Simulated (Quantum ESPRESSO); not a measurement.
## Quadrupole interaction in LiPF₆ (changed cell)

```
LiF6P
1.0
    2.40127     1.38637     4.15377
   -2.40127     1.38637     4.15377
    0.00000    -2.77274     4.15377
Li P F
1 1 6
Direct
  0.50000   0.50000   0.50000
  0.00000   0.00000   0.00000
  0.67687   0.87323   0.22427
  0.32313   0.12677   0.77573
  0.22427   0.67687   0.87323
  0.77573   0.32313   0.12677
  0.87323   0.22427   0.67687
  0.12677   0.77573   0.32313
```
The cell was made here from a computed Materials Project entry: F3 and its equivalents moved by 0.04 Å along (0.77, -0.63, -0.13), space group kept. The parent is LiPF6 in R-3; whether this form has been observed was not checked. Stability against distortions was not tested.

Computed: field gradients by the PAW reconstruction of the field gradient on a scalar-relativistic PBE ground state (a modified build of Quantum ESPRESSO, JTH datasets), 22.5 Ha, k-mesh 6×6×6 through Γ.

```
site                        site symmetry  Vzz (a.u.)   η_Q       ∣C_Q∣ (MHz)
--------------------------  -------------  ----------  ----  ----------------
Li (atom 1)                            -3  under 0.02     –  under 0.19 (⁷Li)
P (atom 2)                             -3  under 0.02     –                 –
F (atoms 3, 4, 5, 6, 7, 8)              1       2.116  0.04                 –
```

Quadrupole moments taken as inputs (sizes, barn, from the tables of PySCF and pymatgen): ⁷Li 0.0401.

Principal values are ordered |Vxx| ≤ |Vyy| ≤ |Vzz|, η = (Vxx − Vyy)/Vzz, and C_Q = eQVzz/h is given by its size. Cores are frozen. Against all-electron runs on small test molecules, this scheme's |Vzz| missed by −6 to +4 % (−29 % in KF) on F.
